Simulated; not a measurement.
TiCo3:
```cif
data_Co3Ti
_chemical_formula_sum 'Ti1 Co3'
_space_group_name_H-M_alt 'P 1'
_space_group_IT_number 1
_cell_length_a 3.52830
_cell_length_b 3.52830
_cell_length_c 3.52830
_cell_angle_alpha 90.000
_cell_angle_beta 90.000
_cell_angle_gamma 90.000
loop_
_space_group_symop_operation_xyz
  'x, y, z'
loop_
_atom_site_label
_atom_site_type_symbol
_atom_site_fract_x
_atom_site_fract_y
_atom_site_fract_z
_atom_site_occupancy
Ti1 Ti 0.00000 0.00000 0.00000 1
Co1 Co 0.50000 0.50000 0.00000 1
Co2 Co 0.00000 0.50000 0.50000 1
Co3 Co 0.50000 0.00000 0.50000 1
```
The run started spin-polarised and ended ferrimagnetic, with a small Ti moment opposite to those on Co.

Relaxed with PBEsol.

Question: Which orbitals make up the states near the Fermi level in PBEsol (plane waves, PAW)?

Answer: Within 0.5 eV of the Fermi level: Co 3d 86 %, Ti 3d 7 %. Projections are on Löwdin-orthogonalised atomic valence shells; empty p or d shells of many metals are not among them.

Question: Tabulate the density of states.

Answer: States/eV per cell of 4 atoms, in 0.25 eV bins, energy from the Fermi level.

```tsv
E (eV)	total	Co 3d	Ti 3d	Co 4s
-7.85	0.16	0.00	0.00	0.09
-7.60	0.21	0.00	0.00	0.12
-7.35	0.25	0.00	0.00	0.15
-7.10	0.30	0.00	0.00	0.18
-6.85	0.34	0.01	0.00	0.21
-6.60	0.39	0.01	0.01	0.24
-6.35	0.44	0.01	0.01	0.28
-6.10	0.50	0.02	0.01	0.32
-5.85	0.57	0.04	0.02	0.37
-5.60	0.69	0.06	0.03	0.46
-5.35	0.75	0.09	0.04	0.49
-5.10	0.81	0.12	0.06	0.50
-4.85	1.05	0.21	0.12	0.56
-4.60	1.73	0.58	0.28	0.68
-4.35	2.65	1.19	0.51	0.71
-4.10	3.50	1.78	0.64	0.80
-3.85	3.74	2.17	0.64	0.70
-3.60	4.54	3.13	0.67	0.51
-3.35	6.11	4.71	0.78	0.29
-3.10	6.65	5.44	0.71	0.15
-2.85	6.64	5.57	0.66	0.08
-2.60	6.18	5.22	0.60	0.09
-2.35	4.41	3.74	0.37	0.10
-2.10	6.65	5.67	0.57	0.16
-1.85	8.22	7.06	0.55	0.26
-1.60	7.02	5.97	0.44	0.27
-1.35	8.40	7.03	0.80	0.25
-1.10	10.62	9.12	0.97	0.22
-0.85	8.87	7.63	0.78	0.15
-0.60	8.51	7.52	0.57	0.11
-0.35	7.92	6.64	0.65	0.15
-0.10	5.72	4.73	0.48	0.13
0.15	4.44	3.90	0.25	0.08
0.40	3.74	3.40	0.15	0.05
0.65	2.41	2.20	0.10	0.04
0.90	0.41	0.28	0.05	0.03
1.15	0.19	0.05	0.05	0.02
1.40	1.24	0.38	0.63	0.06
1.65	6.95	2.30	3.69	0.45
1.90	9.23	3.29	5.04	0.56
2.15	8.14	3.29	4.02	0.64
2.40	2.83	0.91	1.65	0.16
2.65	2.39	0.41	1.69	0.14
2.90	2.27	0.35	1.56	0.20
3.15	2.68	0.43	1.81	0.23
```

Space group Pm-3m (Cu3Au type). The workflow started from a Materials Project entry (that database holds measured and hypothetical structures alike); the Crystallography Open Database files this formula in space group No. 221, but the cells were not matched. Its standing as an ambient phase is unchecked. The cell was relaxed with PBEsol under the symmetry of its start, as lowered by the spin order; whether a distortion lowers the energy is not shown. Magnetic state: ferrimagnetic, the only order run, not a proven ground state.

Potentials: the later of the program's two PAW sets.
